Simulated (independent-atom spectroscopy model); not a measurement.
Calculated core-loss signals from Born partial cross sections, each subshell integrated from its own tabulated edge; fine structure, white lines and giant resonances are missing. Listed are K, p, d and f edges from 35 to 3200 eV; where a pair is split by more than 0.35 of the window only the lower edge is given, and overlap of windows is ignored. Conditions: 300 keV beam, collection semi-angle 10 mrad, window 100 eV.

Task: Every element of the compound shows at least one peak. Which elements are present, and in what ratio?

| edge (eV) | relative intensity |
| --- | --- |
| 112 | 100.0 |
| 226 | 8.5 |
| 401 | 2.3 |
| 1735 | 0.57 |
| 2194 | 0.11 |

In this model the signal per atom, relative to the largest, is 1.00 for the peak at 112, 0.169 for the peak at 226.

Result: TaBe₂. Assignments: 112 Be K, 226 Ta N4,5, 401 Ta N3, 1735 Ta M5, 2194 Ta M3. Intensity over signal per atom gives Be 100.0/1.00 ≈ 100, Ta 8.5/0.169 ≈ 50, in the ratio 2 : 1.
